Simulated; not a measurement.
In2HgTe4:
```cif
data_Hg2In4Te8
_chemical_formula_sum 'In4 Hg2 Te8'
_space_group_name_H-M_alt 'I-4'
_space_group_IT_number 82
_space_group_name_Hall 'I -4'
_cell_length_a 6.40881
_cell_length_b 6.40881
_cell_length_c 12.69067
_cell_angle_alpha 90.000
_cell_angle_beta 90.000
_cell_angle_gamma 90.000
loop_
_atom_site_label
_atom_site_type_symbol
_atom_site_symmetry_multiplicity
_atom_site_Wyckoff_symbol
_atom_site_fract_x
_atom_site_fract_y
_atom_site_fract_z
_atom_site_occupancy
In1 In 2 c 0.00000 0.50000 0.25000 1
Hg1 Hg 2 a 0.00000 0.00000 0.00000 1
Te1 Te 8 g 0.27553 0.22964 0.13746 1
In2 In 2 b 0.00000 0.00000 0.50000 1
```
(The calculation used a cell of 7 atoms; values per cell refer to that cell.)

Relaxed at zero pressure with DFT-PBE with PAW potentials.

Q: The volume is raised by 6 % and shape and atoms relax at that volume. What pressure results, and how do the axes share the change?

A: -1.0 GPa; a 2.0 %, b 2.0 %, c 1.8 %; the energy rises by 8 meV/atom.

Q: The gap sampled on the k-mesh is 0.53 eV before. And after?

A: 0.52 eV.

Q: Give the new structure.

A: 
Space group I-4 (No. 82); a = b = 6.5382 Å, c = 12.9248 Å, α = β = γ = 90.00°

| atom | site | symmetry | x | y | z |
|---|---|---|---|---|---|
| In | 2c | -4.. | 0.0000 | 0.5000 | 0.2500 |
| Hg | 2a | -4.. | 0.0000 | 0.0000 | 0.0000 |
| Te | 8g | 1 | 0.2686 | 0.2374 | 0.1344 |
| In | 2b | -4.. | 0.0000 | 0.0000 | 0.5000 |

The phase is kept; no other phase was compared at this pressure.

The workflow started from an entry of the Crystallography Open Database (COD). Its standing as an ambient phase is unchecked. The cell was relaxed with PBE under the symmetry of its start; whether a distortion lowers the energy is not shown. Spin–orbit coupling is left out wherever it is not named.

Potentials: the later of the program's two PAW sets.
